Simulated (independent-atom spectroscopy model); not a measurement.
## X-ray reflectivity of W / TiSi₂ / AlN / GaN

Simulated: specular X-ray reflectivity by Parratt recursion with Névot-Croce roughness and Henke factors; no beam divergence or background; θ is the grazing angle of incidence, not 2θ. Photon energy 8047.8 eV; layers from the top.

```
layer  density (g/cm³)  thickness (nm)  roughness of its top (nm)
    W            16.45            53.4                       0.54
TiSi₂              3.9            1.97                       0.66
  AlN             3.18            20.8                       0.66
  GaN             6.15       substrate                       0.76
```

(θ (°), log₁₀ R): (0.060, -0.01), (0.070, -0.01), (0.080, -0.01), (0.090, -0.01), (0.100, -0.02), (0.110, -0.02), (0.120, -0.02), (0.130, -0.02), (0.140, -0.02), (0.150, -0.02), (0.160, -0.02), (0.170, -0.03), (0.180, -0.03), (0.190, -0.03), (0.200, -0.03), (0.210, -0.03), (0.220, -0.04), (0.230, -0.04), (0.240, -0.04), (0.250, -0.04), (0.260, -0.04), (0.270, -0.05), (0.280, -0.05), (0.290, -0.05), (0.300, -0.05), (0.310, -0.06), (0.320, -0.06), (0.330, -0.06), (0.340, -0.07), (0.350, -0.07), (0.360, -0.07), (0.370, -0.08), (0.380, -0.08), (0.390, -0.09), (0.400, -0.09), (0.410, -0.10), (0.420, -0.11), (0.430, -0.12), (0.440, -0.13), (0.450, -0.14)

Away from its ends the grid shows no minima deeper than 0.02 in log₁₀ R, and log₁₀ R is -0.1 at 0.45°.
